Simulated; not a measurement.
LaSF in space group P4/nmm (No. 129; La on 2c, S on 2c, F on 2a) at seven volumes, the unnamed program at the r²SCAN level (PAW), shape and atoms relaxed at each. One row is withheld.

```json
[
 {"V (Å³/atom)": "17.382", "P (GPa)": "?", "gap on the k-mesh (eV)": "?"},
 {"V (Å³/atom)": "17.955", "P (GPa)": "6.96", "gap on the k-mesh (eV)": "1.72"},
 {"V (Å³/atom)": "18.528", "P (GPa)": "3.20", "gap on the k-mesh (eV)": "1.80"},
 {"V (Å³/atom)": "19.101", "P (GPa)": "-0.01", "gap on the k-mesh (eV)": "1.87"},
 {"V (Å³/atom)": "19.674", "P (GPa)": "-2.73", "gap on the k-mesh (eV)": "1.93"},
 {"V (Å³/atom)": "20.247", "P (GPa)": "-5.06", "gap on the k-mesh (eV)": "1.97"},
 {"V (Å³/atom)": "20.820", "P (GPa)": "-7.04", "gap on the k-mesh (eV)": "2.01"}
]
```

**Question.** Fit the shown pressures and predict the withheld one.

**Answer.** P = (3/2)B₀(x^(7/2) − x^(5/2))[1 + (3/4)(B′ − 4)(x − 1)] with x = (V₀/V)^(2/3). Least squares on the six rows gives V₀ = 19.100 Å³/atom, B₀ = 98.4 GPa, B′ = 4.35. At V = 17.382, x = 1.0649 and P = 11.39 GPa. The run itself gave 11.38 GPa.

**Question.** Do the same for the gap.

**Answer.** A parabola in y = ln(V/V₀) gives E_g = 1.87 + (2.1)y + (-6)y² eV; at y = -0.0943 that is 1.62 eV. The run gave 1.63 eV.

The first step of the workflow began from a Materials Project structure, measured or hypothetical; the Crystallography Open Database files this formula in space group No. 129, but the cells were not matched. Its standing as an ambient phase is unchecked. Symmetry was held in the r²SCAN relaxation; whether a distortion lowers the energy is not shown. Scalar-relativistic: spin–orbit coupling is off unless named, which matters more the heavier the elements.

Potentials: the later of the program's two PAW sets.
